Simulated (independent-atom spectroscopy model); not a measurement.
Simulated for a thin foil from relativistic binary-encounter-Bethe cross sections with tabulated yields, Coster-Kronig feeding and branching; no absorption or detector response. Only a fixed set of main lines is modelled (Kα, Kβ; from Sc Lℓ, Lη, Lα, Lβ1-4,6,15, Lγ1-3; from Gd Mα and Mβ, which are rough), and Siegbahn partners within 80 eV are merged at their weighted mean. Lines under 0.5 % are left out. Conditions: 200 keV beam, spectrum up to 20 keV.

**Question.** Every element of the compound shows at least one peak. Which elements are present, and in what ratio?

```
energy (keV)  relative intensity
       0.556                 2.3
       0.568                0.68
       0.637                17.4
       0.648                 5.4
       0.720                 1.1
       1.254                20.6
       1.487                21.9
       2.307               100.0
       2.464                 6.2
       5.895                27.6
       6.490                 3.7
```

In this model the signal per atom, relative to the largest, is 1.00 for the peak at 5.895, 0.746 for the peak at 1.254, 0.793 for the peak at 1.487, 0.905 for the peak at 2.307.

**Answer.** MgMnAlS₄. Assignments: 0.556 Mn Lℓ, 0.568 Mn Lη, 0.637 Mn Lα1,2, 0.648 Mn Lβ1, 0.720 Mn Lβ3,4, 1.254 Mg Kα1,2, 1.487 Al Kα1,2, 2.307 S Kα1,2, 2.464 S Kβ1,3, 5.895 Mn Kα1,2, 6.490 Mn Kβ1,3. Intensity over signal per atom gives Mn 27.6/1.00 ≈ 28, Mg 20.6/0.746 ≈ 28, Al 21.9/0.793 ≈ 28, S 100.0/0.905 ≈ 110, in the ratio 1 : 1 : 1 : 4.
